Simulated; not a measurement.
**Sensitivity of the gradients in CsB3PbF12 to the input**

Cell: a computed structure from the Materials Project (it need not be an observed phase), atoms as given.

```cif
data_CsB3PbF12
_symmetry_space_group_name_H-M 'Cm'
_symmetry_Int_Tables_number 8
_cell_length_a 9.3508
_cell_length_b 10.1268
_cell_length_c 6.8653
_cell_angle_alpha 90.000
_cell_angle_beta 91.221
_cell_angle_gamma 90.000
loop_
_atom_site_label
_atom_site_type_symbol
_atom_site_symmetry_multiplicity
_atom_site_Wyckoff_symbol
_atom_site_fract_x
_atom_site_fract_y
_atom_site_fract_z
Cs Cs 2 a 0.5215 0.0000 0.5907
B2 B 2 a 0.9918 0.0000 0.5122
B3 B 4 b 0.2582 0.2354 0.9797
Pb Pb 2 a 0.9515 0.0000 0.0651
F6 F 4 b 0.5496 0.6132 0.4212
F8 F 2 a 0.8412 0.0000 0.4810
F9 F 2 a 0.0276 0.0000 0.7141
F10 F 4 b 0.7580 0.8597 0.8758
F11 F 4 b 0.3350 0.1418 0.8777
F12 F 4 b 0.6128 0.6948 0.9982
F13 F 4 b 0.3196 0.2609 0.1658
```

One atom of each set is listed; the run and its k-mesh use a cell of 17 atoms with edges of 6.89, 6.89, 6.87 Å.

Reference run. Level of theory: DFT, PBE, plane waves and PAW, scalar-relativistic, 420 eV cutoff, Γ-centred 3×3×3 k-points, Fermi–Dirac smearing 0.02 eV.

Question: The input is changed as follows: `basis.ecutwfc`: not typed → 250 eV; `magnetization`: not typed → {spin_polarized: true}. What happens to V_zz (10²¹ V/m²) and η?

Answer: 

```
site  V_zz reference  η reference  V_zz changed  η changed
  Cs           -5.72         0.03         -5.62       0.01
  B2            0.16         0.28          0.15       0.35
  B3           -0.39         0.68         -0.28       0.64
  Pb            5.86         0.05          5.82       0.04
  F6           13.84         0.28         12.14       0.27
  F8           14.70         0.21         12.86       0.20
  F9           16.24         0.09         14.10       0.09
 F10           13.31         0.34         11.61       0.32
 F11           15.30         0.03         13.44       0.04
 F12           15.74         0.18         13.69       0.18
 F13           13.94         0.24         12.20       0.23
```

The largest change of V_zz is on F9, from 16.24 to 14.10. In per cent, |V_zz| changes by -2 on Cs, -1 on Pb, -13 to -12 on F (all sites that start above 0.5). At these positions the changed run has forces up to 0.4 eV/Å, so its atoms aren't at their own equilibrium. SCF iterations: 8 and 14. New warnings: cutoff below recommended, seeded moment not kept. In the changed run the cutoff of 250 eV lies below the one recommended for these PAW files, so its values aren't converged ones.

On the reference run: Spin–orbit coupling is left out, which by the program's warning shifts gradients at and beside Pb by some per cent, and by up to a factor of two.

Cost: of two timed runs behind this (inputs of 17 atoms), the shorter took 23 s of wall time and the longer 30 s, on one thread of Intel Xeon Platinum 8559C (Emerald Rapids). Launch command: `dft run input.yaml --threads 1 --pin off --max-ram 2560MiB --backend cpu --events-out ev --progress --plain --runs-dir out`. The hosts were shared with other jobs. The program was a development build.
